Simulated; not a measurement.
SnSb (rock salt)

```
CELL_PARAMETERS angstrom
      0.00000     6.03915     6.03915
      3.01957     0.00000     3.01957
      3.01957     3.01957     0.00000
ATOMIC_POSITIONS crystal
  Sn 0.25000 0.50000 0.50000
  Sn 0.75000 0.50000 0.50000
  Sb 0.00000 0.00000 0.00000
  Sb 0.50000 0.00000 0.00000
```

The atoms are displaced by Q × the pattern below (from a DFPT mode at L = (0.5, 0.0, 0.0), largest move 1; Q in Å), at fixed cell. (q is in reciprocal vectors of the primitive cell; the cell shown is doubled to hold the pattern.)

| atom | x | y | z |
|---|---|---|---|
| Sn1 | 0.577 | -0.577 | -0.577 |
| Sn2 | -0.577 | 0.577 | 0.577 |

Atoms not listed stay in place.

Computed with LDA (plane waves to 420 eV, PAW, scalar-relativistic). k mesh 13×13×13 (Γ-centred), Fermi-Dirac smearing 0.05 eV. E stands for the smeared free energy. With partly filled bands, energies and forces of such displacements shift with the k mesh and the smearing. SnSb was relaxed with its symmetry unable to fall. Spin-orbit coupling is left out, though Sb is heavy. ΔE is measured from the undisplaced structure. The last digit holds for this mesh only.

```tsv
Q (Å)	ΔE (meV/cell)
-0.180	243.1
-0.150	withheld
-0.120	108.9
-0.090	61.4
-0.060	27.3
-0.030	6.8
0.000	0.0
0.030	6.8
0.060	27.3
0.090	61.4
0.120	108.9
0.150	withheld
0.180	243.1
```

### Question
Fit an even polynomial form (powers 2, 4) to the given rows and predict ΔE at Q = -0.150.

### Answer
Least squares on the 11 given rows: ΔE = (7607)·Q² + (-3195)·Q⁴, in meV/cell with Q in Å; root-mean-square residual 0.03 meV/cell. At -0.150 the fit gives 169.5 meV/cell; the calculation gives 169.5 meV/cell, the same to the digits shown. The quadratic term alone would give 171.2 meV/cell.

(For displaced atoms, the force is minus the slope of the energy, and its curvature is a force constant, which sets phonon frequencies.)
